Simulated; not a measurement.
## BiTe3: balancing the decomposition

These are results of an electronic-structure code, DFT PBE, scalar-relativistic, plane waves, PAW, not measurements. Settings: cutoff 420 eV, Γ-centred meshes spaced at most about 0.3 Å⁻¹, and about 0.25 Å⁻¹ or finer for metals (2π included), Gaussian smearing. No spin polarisation.

Formation energies are uncorrected and refer to the elements' standard structures at the same level.

Temperature and zero-point effects are left out. Weakly bound directions are ill-defined at this level, which has no dispersion term (BiTe3 P4mm, Bi2Te3 R-3m). These runs have no spin–orbit coupling, which can matter for Bi and Te. In BiTe3 P4mm an odd number of electrons in the primitive cell allows no gap without spin; a larger cell or a magnetic state could open one. The reference form of Te is held partly by dispersion forces, which this level lacks.

A trial structure of BiTe3 (reached from: random cell; relaxed: space group P4mm (No. 99), a = 3.904 Å, c = 10.643 Å) has a formation energy of 0.184 eV/atom. It holds Te–Te pairs (shortest 2.60 Å). At its composition the lowest mixture among the elements and 6 reference phases computed alike (others may be missing) consists of these:

```
        phase   source  ΔE_f (eV/atom)
   Te (solid)  element           0.000
Bi2Te3 (R-3m)      COD          -0.241
```

Question: Write the balanced decomposition and find its energy per atom, per formula unit and per mole of formula units.

Answer: Balancing Bi and Te gives 2 BiTe3 → 3 Te + Bi2Te3. The left side holds 8 atoms, and the products take 3/8 (Te) and 5/8 (Bi2Te3) of them. The mixture therefore lies at 3/8 × (0.000) + 5/8 × (-0.241) = -0.151 eV/atom. The reaction energy is -0.151 − (0.184) = -0.335 eV/atom. Times 4 atoms that is -1.340 eV per BiTe3, and times 96.485 it is -129 kJ per mole of BiTe3. Decomposition is downhill, so the trial structure is unstable against this mixture.
